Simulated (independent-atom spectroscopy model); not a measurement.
## Angle-resolved photoemission from 0.61 nm BN on Al₂O₃

Model calculation of the angle-resolved photoelectron peak ratio of a uniform film on a substrate, with effective attenuation lengths from TPP-2M inelastic mean free paths (nominal band gaps) corrected for elastic scattering by the single-scattering albedo, Dirac-Hartree-Slater cross sections, magic-angle geometry in the dipole approximation. Angles are from the surface normal. Film BN (1.93 g/cm³) on Al₂O₃ (3.95 g/cm³), photon energy 1486.7 eV, peaks N 1s (film) and O 1s (substrate).

Attenuation lengths: 2.88 nm for the film peak in the film, 2.59 nm for the substrate peak in the film and 2.06 nm in the substrate.

The ratio is R = R∞·[1 − exp(−d/(L_f cos θ))]/exp(−d/(L_s cos θ)), with L_f and L_s the first two lengths and R∞ = 0.5782 the ratio of the bulk signals, which holds the third.

| emission angle (°) | film/substrate ratio |
| --- | --- |
| 0 | 0.140 |
| 10 | 0.142 |
| 20 | 0.150 |
| 30 | 0.165 |
| 40 | 0.190 |
| 45 | 0.209 |
| 50 | 0.234 |
| 55 | 0.269 |
